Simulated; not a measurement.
## Stress against strain in WC

```yaml
crystal:
  lattice:
    - [2.90050, 0.00000, 0.00000]
    - [-1.45025, 2.51191, 0.00000]
    - [0.00000, 0.00000, 2.82900]
  atoms:
    - { symbol: W, position: [0.00000, 0.00000, 0.00000] }
    - { symbol: C, position: [0.66667, 0.33333, 0.50000] }
```

Atoms are numbered in the order listed.

Structure: COD 2102244, as refined from experiment and not relaxed.

Spin–orbit coupling is left out, though it moves levels of the heavy atoms by tenths of an eV or more.

These are results of an electronic-structure code, DFT, PBEsol, all-electron LAPW, scalar-relativistic, not measurements.

Numerical set-up: a Γ-centred 13×13×12 k mesh, Fermi–Dirac smearing of 0.05 eV, basis error target 1 meV/atom, no spin polarisation.

The strain is applied along the Cartesian axes of the cell as listed (γ is the engineering shear, twice εxy = εyz = εzx). Fractional coordinates are held (clamped ions).

σ is the change of stress from the unstrained cell, whose pressure is -0.77 GPa (positive in compression); in σ tension is positive, so slopes are stress–strain coefficients at that pressure. In a metal the k mesh adds noise.

Only quantities that a quadratic follows smoothly over the whole series are listed; rougher ones are left out.

```
      γ  σxy (GPa)  σyz (GPa)
-0.0300      -7.90      -9.87
-0.0200      -5.11      -6.52
 0.0000       0.00       0.00
 0.0100       2.41       3.15
 0.0200       4.83       6.22
 0.0300       7.26       9.21
```

Task: Fit the series and read off the stiffness at zero strain.

Result: Least-squares fits y = p0 + p1 x + p2 x² to the rows give σxy (GPa): p1 = 251, p2 = -320; σyz (GPa): p1 = 318, p2 = -370.

Task: One run, at γ = -0.0100, is withheld. Predict its row.

Result: The fits give -2.57, -3.22; the run gave -2.48, -3.23.

Time and hardware: 7 timed runs behind this (inputs of 2 atoms) took 67 s to 4.2 min of wall time each (median 3.2 min), on one thread of various Arm Neoverse and Intel Xeon processors. Launch command: `dft run input.yaml --threads 1 --pin off --max-ram 3072MiB --backend cpu --events-out ev --progress --plain --runs-dir out`. The hosts were shared with other jobs. The program was a development build.
